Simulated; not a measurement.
Data:

Relaxed MoSe$_{2}$ (2H-MoS2 type, space group P6_3/mmc):

```
CELL_PARAMETERS angstrom
      3.22780     0.00000     0.00000
     -1.61390     2.79535     0.00000
      0.00000     0.00000    12.34694
ATOMIC_POSITIONS crystal
  Mo 0.33333 0.66667 0.25000
  Mo 0.66667 0.33333 0.75000
  Se 0.33333 0.66667 0.61470
  Se 0.66667 0.33333 0.11470
  Se 0.66667 0.33333 0.38530
  Se 0.33333 0.66667 0.88530
```

Scan: atom 6 (Se, nearest neighbour Mo at 2.503 Å; its periodic images, 3.2 Å or more away, move with it) is displaced along Cartesian [110], direction (0.707, 0.707, 0.000) in Cartesian axes, by s. The other atoms stay.

Calculation: PBEsol-D3(BJ) (plane waves to 420 eV, PAW, scalar-relativistic). k mesh 9×9×3 (Γ-centred), Fermi-Dirac smearing 0.05 eV. Energies are smeared free energies. MoSe2 is run without spin polarisation. MoSe2 was relaxed with its symmetry unable to fall. ΔE is measured from the undisplaced structure.

The scan covers s from -0.500 to 0.500 Å in 11 points.

Q: Is this a single well or a double well?

A: A single well with its minimum at or next to zero displacement.

Q: Is the energy the same for displacements of ±0.500 Å, and if not, which side lies higher?

A: Not even: the negative side lies higher at ±0.500 Å. With its periodic images moving along, the atom's site symmetry in this cell is 3m..

Q: What is the energy change at s = 0.500 Å?

A: 914 meV/cell.

Q: What is the force constant k = d²E/ds² of this move at s = 0?

A: 8.97 eV/Å².

(A displaced cell: forces are minus the slopes of the energy, force constants its curvatures, and phonons follow from these.)
